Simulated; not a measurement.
A starting guess for B:

```xyz
2
Lattice="0.0000 1.9572 1.9572 1.9572 0.0000 1.9572 1.9572 1.9572 0.0000" Properties=species:S:1:pos:R:3 pbc="T T T"
B      0.0000     0.0000     0.0000
B      0.9786     0.9786     0.9786
```

Task: What pressure does PBE in a plane-wave PAW code find here?

Result: 22.0 GPa.

Task: Cell and atoms are relaxed under the start's symmetry. What changes?

Result: The volume grows by 10.9 % and the energy changes by -52 meV/atom; space group Fd-3m. Structure at the end of this first relaxation, on a coarse k-mesh:
```xyz
2
Lattice="0.0000 2.0255 2.0255 2.0255 0.0000 2.0255 2.0255 2.0255 0.0000" Properties=species:S:1:pos:R:3 pbc="T T T"
B      0.0000     0.0000     0.0000
B      1.0128     1.0128     1.0128
```

The start of the workflow was typed in or built on a structure type; neither database checked (COD, Materials Project) lists it. It is not the phase usual at ambient conditions (space group No. 166). The PBE relaxation kept the symmetry of its start; its stability against distortions is not shown here.

Potentials: the earlier of the program's two PAW sets.
